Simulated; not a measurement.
Input and command of a plane-wave DFT calculation:

```yaml
crystal:
  lattice:
    - [-2.0975136184, 2.0975136184, 7.7063480555]
    - [2.0975136184, -2.0975136184, 7.7063480555]
    - [2.0975136184, 2.0975136184, -7.7063480555]
  atoms:
    - { symbol: Sr, position: [0.326, 0.326, 0.0] }
    - { symbol: Sr, position: [0.674, 0.674, 0.0] }
    - { symbol: Br, position: [0.5, 0.0, 0.5] }
    - { symbol: Br, position: [0.0, 0.5, 0.5] }
    - { symbol: F, position: [0.124, 0.124, 0.0], spin: 1.0 }
    - { symbol: F, position: [0.876, 0.876, 0.0], spin: 1.0 }
basis:
  ecutwfc: 420
kpoints:
  mp_grid: { grid: [6, 6, 6] }
hamiltonian:
  xc: pbesol
scf:
  occupations: { method: gaussian, width: 0.1 }
  lower_state_search: "off"
output:
  forces: true
  stress: true
  eigenvalues: true
  populations: true
magnetization:
  spin_polarized: true
```

```bash
dft run input.yaml --threads 1 --pin off --max-ram 2560MiB --backend cpu --events-out ev --progress --plain --runs-dir out
```

Processor: Arm Neoverse V1, 1 thread, on a host shared with other jobs.

Problem. Estimate time, memory and problem size.

Solution. About 52 s on 1 thread of Arm Neoverse V1, on a shared host, peak memory 0.48 GiB. It solves 31 bands at 30 k points (the mesh reduced by the symmetry that the task leaves, which can be less than the crystal's) with about 2597 plane waves, in 27 SCF iterations.
